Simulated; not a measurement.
**Property card for GaN**

GaN:
```yaml
crystal:
  lattice:
    - [3.18112, 0.00000, 0.00000]
    - [-1.59056, 2.75493, 0.00000]
    - [0.00000, 0.00000, 15.57333]
  atoms:
    - { symbol: Ga, position: [0.00000, 0.00000, 0.99975] }
    - { symbol: Ga, position: [0.00000, 0.00000, 0.49975] }
    - { symbol: Ga, position: [0.66667, 0.33333, 0.83328] }
    - { symbol: Ga, position: [0.33333, 0.66667, 0.33328] }
    - { symbol: Ga, position: [0.66667, 0.33333, 0.16657] }
    - { symbol: Ga, position: [0.33333, 0.66667, 0.66657] }
    - { symbol: N, position: [0.00000, 0.00000, 0.87464] }
    - { symbol: N, position: [0.00000, 0.00000, 0.37464] }
    - { symbol: N, position: [0.66667, 0.33333, 0.70808] }
    - { symbol: N, position: [0.33333, 0.66667, 0.20808] }
    - { symbol: N, position: [0.66667, 0.33333, 0.04138] }
    - { symbol: N, position: [0.33333, 0.66667, 0.54138] }
```

Space group P6_3mc (No. 186); conventional cell a = b = 3.1811 Å, c = 15.5733 Å, α = β = 90.00°, γ = 120.00°.

Method: PBEsol in a plane-wave PAW code. The cell and atoms are relaxed at this level. Other levels are named where they apply.

### Cell and energy

```
Quantity                                                       Value
-----------------------------------------------------  -------------
Volume per atom                                             11.37 Å³
Density                                                   6.11 g/cm³
Formation energy from the elements (no fitted shifts)  -0.58 eV/atom
```

### Electronic structure

```
Property                                                                  Result
------------------------------------------------  ------------------------------
Band gap                                                        1.76 eV (direct)
Valence-band maximum                                                        at Γ
Conduction-band minimum                                                     at Γ
Electron effective mass                                      0.16 mₑ (isotropic)
Electron effective mass with spin–orbit coupling             0.16 mₑ (isotropic)
Hole effective mass, band 1 of 2 at the edge       2.3 along x, 2.0 along z (mₑ)
Hole effective mass, band 2 of 2 at the edge      0.15 along x, 2.0 along z (mₑ)
Hole effective mass with spin–orbit coupling                    2.0 along z (mₑ)
HSE06 gap on the PBEsol cell                                             3.06 eV
Gap with spin–orbit coupling                                             1.75 eV
```

### Mechanics

```
Property                                                                                                      Result
-----------------------------------------------------------  -------------------------------------------------------
Bulk modulus (Birch–Murnaghan fit)                                                                           188 GPa
Pressure derivative B′                                                                                           4.4
Elastic constants (relaxed ions, GPa)                        C11 = 342, C12 = 134, C13 = 88.8, C33 = 388, C44 = 91.5
Mechanical stability                                                          stable (all eigenvalues of C positive)
Hill bulk and shear moduli                                                                           188 and 106 GPa
Young's modulus                                                                                              269 GPa
Poisson's ratio                                                                                                 0.26
Debye temperature from the elastic constants                                                                   614 K
Piezoelectric stress constants (proper, relaxed ions, C/m²)          e15 = e24 = 0.24, e31 = e32 = 0.28, e33 = -0.53
```

### Dielectric response

```
Quantity                                                                 Result
----------------------------------------  -------------------------------------
Electronic dielectric constant ε∞ (DFPT)              5.96 (xx = yy), 6.03 (zz)
Born charges (a third of the trace)       Ga +2.64 to +2.67, N -2.66 to -2.65 e
```

A made-up cell: these elements were put on the sites of a structure type. Its sites differ from those of the usual phase in this space group: another stacking or structure type. The PBEsol relaxation kept the symmetry of its start; its stability against distortions is not shown here. Signs of piezoelectric constants follow the polarity of the cell as given. The references are the lowest solids computed at this level, not always the standard phases (solids in place of the gases). Spin–orbit coupling is left out wherever it is not named.

Potentials: the later of the program's two PAW sets.
